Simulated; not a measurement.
## Computed properties of AlInN₂

AlInN2:
```xyz
8
Lattice="-2.3492 2.3492 4.6030 2.3492 -2.3492 4.6030 2.3492 2.3492 -4.6030" Properties=species:S:1:pos:R:3 pbc="T T T"
Al     0.0000     2.3492     2.3015
Al     0.0000     0.0000     0.0000
In     2.3492     0.0000     2.3015
In     0.0000     0.0000     4.6030
N     -1.1746     1.3965     3.4522
N      1.3965     1.1746     5.7537
N      3.5238     0.9527    -1.1507
N      0.9527     1.1746     1.1507
```

Space group I-42d (No. 122), chalcopyrite; conventional cell a = 4.698 Å, b = 4.698 Å, c = 9.206 Å, α = 90.00°, β = 90.00°, γ = 90.00°.

Method: DFT-PBEsol with PAW potentials. The cell and atoms are relaxed at this level. Other levels are named where they apply.

### Cell and energy

* **Volume per atom**: 12.70 Å³
* **Density**: 5.55 g/cm³
* **Formation energy from the elements (no fitted shifts)**: -0.70 eV/atom

### Electronic structure

- Band gap = 1.37 eV (direct)
- Valence-band maximum = at Γ
- Conduction-band minimum = at Γ
- Electron effective mass = 0.17 mₑ (isotropic)
- Electron effective mass with spin–orbit coupling = 0.17 mₑ (isotropic)
- Hole effective mass = 0.17, 1.3, 1.3 mₑ (principal values)
- Hole effective mass with spin–orbit coupling = 0.18, 1.3, 1.3 mₑ (principal values)
- HSE06 gap on the PBEsol cell = 2.55 eV
- Gap with spin–orbit coupling = 1.37 eV

### Mechanics

- Bulk modulus (Birch–Murnaghan fit) = 166 GPa
- Pressure derivative B′ = 4.2
- Elastic constants (relaxed ions, GPa) = C11 = 233, C12 = 135, C13 = 136, C33 = 220, C44 = 123, C66 = 117
- Mechanical stability = stable (all eigenvalues of C positive)
- Hill bulk and shear moduli = 167 and 82.3 GPa
- Young's modulus = 212 GPa
- Poisson's ratio = 0.29
- Debye temperature from the elastic constants = 548 K
- Piezoelectric stress constants (proper, relaxed ions, C/m²) = e14 = e25 = e36 = 0.63

### Dielectric response

- Electronic dielectric constant ε∞ (DFPT): 6.25 (xx = yy), 6.11 (zz)
- Born charges (a third of the trace): Al +2.53, In +2.82, N -2.68 e
- Largest static χ(2) component: 2.7 pm/V

### Phonons

* **Highest zone-centre frequency (without LO–TO term)**: 692 cm⁻¹
* **Zone-centre stability**: no imaginary mode at Γ

The workflow started from a Materials Project entry (that database holds measured and hypothetical structures alike); the Crystallography Open Database copy checked does not list it. Its standing as an ambient phase is unchecked. The cell was relaxed with PBEsol under the symmetry of its start. Signs of piezoelectric constants follow the polarity of the cell as given. The references are the lowest solids computed at this level, not always the standard phases (solids in place of the gases). Spin–orbit coupling is left out wherever it is not named.

Potentials: the later of the program's two PAW sets.
